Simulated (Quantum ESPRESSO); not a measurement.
Field gradients of TePb$_{2}$S from a PBE PAW density (pw.x of a modified build of Quantum ESPRESSO, JTH datasets) with the all-electron reconstruction of Petrilli and co-workers, 20 Ha, k-mesh 6×6×6 through Γ:

```yaml
crystal:
  lattice:
    - [2.22198, 1.28286, 7.25989]
    - [-2.22198, 1.28286, 7.25989]
    - [0.00000, -2.56572, 7.25989]
  atoms:
    - { symbol: Te, position: [0.50000, 0.50000, 0.50000] }
    - { symbol: Pb, position: [0.74172, 0.74172, 0.74172] }
    - { symbol: Pb, position: [0.25828, 0.25828, 0.25828] }
    - { symbol: S, position: [0.00000, 0.00000, 0.00000] }
```
The cell comes from the Materials Project (a computed structure). It is TePb2S in R-3m; whether this form has been observed was not checked. Stability against distortions was not tested.

Vzz is the sum of three terms, each taken along its main axis: the smooth valence density, the ions (nucleus and frozen core) with the augmentation charges of all other spheres, and the all-electron minus smooth density in the atom's own sphere. The split hangs on the datasets.  Cores are frozen. Against all-electron runs on small test molecules, this scheme's |Vzz| missed by −3 % on S. Te, Pb had no test against all-electron runs. Spin–orbit coupling is left out, a limit on Te, Pb.

```json
[
 {"site": "Te (atom 1)", "smooth valence density": "-0.024", "ions and other spheres": "0.030", "own sphere": "___", "Vzz (a.u.)": "___"},
 {"site": "Pb (atoms 2, 3)", "smooth valence density": "0.005", "ions and other spheres": "-0.005", "own sphere": "___", "Vzz (a.u.)": "___"},
 {"site": "S (atom 4)", "smooth valence density": "0.020", "ions and other spheres": "-0.035", "own sphere": "___", "Vzz (a.u.)": "___"}
]
```

Q: Complete the blanks.

A: 
- Te (atom 1), own sphere: 0.661
- Te (atom 1), Vzz (a.u.): 0.667
- Pb (atoms 2, 3), own sphere: -0.092
- Pb (atoms 2, 3), Vzz (a.u.): -0.092
- S (atom 4), own sphere: -0.187
- S (atom 4), Vzz (a.u.): -0.202
